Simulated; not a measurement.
An input:

Input:
```yaml
crystal:
  lattice:
    - [0.0, 3.04, 3.04]
    - [3.04, 0.0, 3.04]
    - [3.04, 3.04, 0.0]
  atoms:
    - { symbol: Sr, position: [0.0, 0.0, 0.0] }
kpoints:
  mp_grid: { grid: [9, 9, 9] }
hamiltonian:
  xc: r2scan
  dispersion: d4
  pseudopotentials: { kind: paw }
scf:
  occupations: { method: gaussian, width: 0.1 }
relax:
  f_tol: 0.02
  max_steps: 150
  cell: {}
output: { eigenvalues: true }
```

Task: How many symmetry operations and irreducible k-points will the run report?

Result: 48 operations, 35 of 729 k-points.

Task: With a cutoff of 500 eV, how many plane waves at Γ?

Result: 1411.

It took about 6 core-seconds (a rough figure) on shared server cores.

Space group Fm-3m (fcc (Cu type)). The r²SCAN+D4 relaxation kept the symmetry of its start. The pairwise dispersion correction was not fitted to metals.

Potentials: the later of the program's two PAW sets.

The program is a plane-wave DFT code.
